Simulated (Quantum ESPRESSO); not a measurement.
```xyz
10
Lattice="5.5673 0.0000 0.0000 0.0000 5.5673 0.0000 0.0000 0.0000 5.5673" Properties=species:S:1:pos:R:3 pbc="T T T"
C      0.0000     0.0000     0.0000
F      1.8761     3.6912     1.8761
F      0.7728     0.7728     0.7728
F      3.6912     1.8761     1.8761
F      1.8761     1.8761     3.6912
Si     2.7836     2.7836     2.7836
F      4.7944     0.7728     4.7944
F      3.6912     3.6912     3.6912
F      0.7728     4.7944     4.7944
F      4.7944     4.7944     0.7728
```
The cell was made here from a computed Materials Project entry: one of 2 Si replaced by C, cell and atoms relaxed (PBE without dispersion, pw.x of a modified build of Quantum ESPRESSO, symmetry kept). The parent is SiF4 in I-43m; whether this form has been observed was not checked. The swapped cell is a model, not a known phase. Stability against distortions was not tested.

A lattice sum over point charges, one formal value an element (Si +4, F -1, C +4), with no Sternheimer factor, costs far less than a self-consistent run. Taken along the main axis of each site's self-consistent tensor, it gives:

```
site                    V along that axis, point charges (a.u.)
----------------------  ---------------------------------------
F1 (atoms 2, 4, 5, 8)                                     0.290
F2 (atoms 3, 7, 9, 10)                                    0.465
```

Problem. How do the values of PBE PAW (JTH datasets; density from pw.x of Quantum ESPRESSO, gradients reconstructed from it by a script) compare?

Solution. 
| site | Vzz, PAW (a.u.) | PAW over point charges |
|---|---|---|
| F1 | 1.208 | 4.2 |
| F2 | 2.975 | 6.4 |
  Cores are frozen. Against all-electron runs on small test molecules, this scheme's |Vzz| missed by −6 to +4 % (−29 % in KF) on F.
